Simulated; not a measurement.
ZnPd (L1₀ or tetragonal B2, P4/mmm) under volume change, the unnamed program at the PBE level (PAW), shape and atoms relaxed at each volume.

| V (Å³/atom) | E − E(relaxed) (meV/atom) | P (GPa) |
|---|---|---|
| 13.132 | 62.2 | 16.89 |
| 13.565 | 25.9 | 10.19 |
| 13.998 | 6.1 | 4.63 |
| 14.430 | 0.0 | 0.00 |
| 14.863 | 5.3 | -3.83 |
| 15.296 | 20.1 | -7.00 |
| 15.729 | 42.7 | -9.62 |

### Question
What does a third-order Birch–Murnaghan fit give for V₀, B₀ and B′?

### Answer
V₀ = 14.43 Å³/atom, B₀ = 140 GPa, B′ = 5.2.

The first step of the workflow began from a Materials Project structure, measured or hypothetical; the Crystallography Open Database files this formula in space group No. 123, but the cells were not matched. Whether it is the stable phase at ambient conditions was not checked. Symmetry was held in the PBE relaxation; of distortions, only those at the zone centre were tested. The run is not spin-polarised.

Potentials: the later of the program's two PAW sets.
